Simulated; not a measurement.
Given:

IrW:
```yaml
crystal:
  lattice:
    - [4.45369, 0.00000, 0.00000]
    - [0.00000, 2.76748, 0.00000]
    - [0.00000, 0.00000, 4.82723]
  atoms:
    - { symbol: Ir, position: [0.25000, 0.50000, 0.32328] }
    - { symbol: Ir, position: [0.75000, 0.50000, 0.67672] }
    - { symbol: W, position: [0.25000, 0.00000, 0.82752] }
    - { symbol: W, position: [0.75000, 0.00000, 0.17248] }
```

This is the r²SCAN-relaxed structure.

All from DFT-r²SCAN with PAW potentials, unless another level is named. Estimate the density of states at the Fermi level.

0.60 states/eV per atom (mean over ±0.08 eV).

What about the formation energy from the elements (no fitted shifts)?

-0.30 eV/atom.

Space group Pmma. The workflow started from a Materials Project entry (that database holds measured and hypothetical structures alike); the Crystallography Open Database files this formula in space group No. 51, but the cells were not matched. Its standing as an ambient phase is unchecked. The r²SCAN relaxation kept the symmetry of its start; whether a distortion lowers the energy is not shown. No spin polarisation was allowed. The references are the lowest solids computed at this level, not always the standard phases. Spin–orbit coupling is left out wherever it is not named.

Potentials: the later of the program's two PAW sets.
